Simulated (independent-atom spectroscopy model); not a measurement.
Simulated for a thin foil from relativistic binary-encounter-Bethe cross sections with tabulated yields, Coster-Kronig feeding and branching; no absorption or detector response. Only a fixed set of main lines is modelled (Kα, Kβ; from Sc Lℓ, Lη, Lα, Lβ1-4,6,15, Lγ1-3; from Gd Mα and Mβ, which are rough), and Siegbahn partners within 80 eV are merged at their weighted mean. Lines under 0.5 % are left out. Conditions: 80 keV beam, spectrum up to 20 keV.

Q: Which composition gives this spectrum?

```csv
energy (keV),relative intensity
0.395,5.9
0.401,2.1
0.452,14.4
0.458,5.3
0.529,2.0
2.503,3.7
2.660,1.1
2.838,100.0
2.990,37.0
3.062,8.5
3.087,0.69
3.172,8.1
3.329,3.1
3.553,1.5
4.509,57.0
4.932,7.4
```

In this model the signal per atom, relative to the largest, is 0.950 for the peak at 4.509, 1.00 for the peak at 2.838.

A. TiPd
B. TiPd₃
C. Ti₃Pd₅
D. Ti₄Pd

A: C. Assignments: 0.395 Ti Lℓ, 0.401 Ti Lη, 0.452 Ti Lα1,2, 0.458 Ti Lβ1, 0.529 Ti Lβ3,4, 2.503 Pd Lℓ, 2.660 Pd Lη, 2.838 Pd Lα1,2, 2.990 Pd Lβ1, 3.062 Pd Lβ3,4, 3.087 Pd Lβ6, 3.172 Pd Lβ2,15, 3.329 Pd Lγ1, 3.553 Pd Lγ2,3, 4.509 Ti Kα1,2, 4.932 Ti Kβ1,3. Intensity over signal per atom gives Ti 57.0/0.950 ≈ 60, Pd 100.0/1.00 ≈ 100, in the ratio 3 : 5.
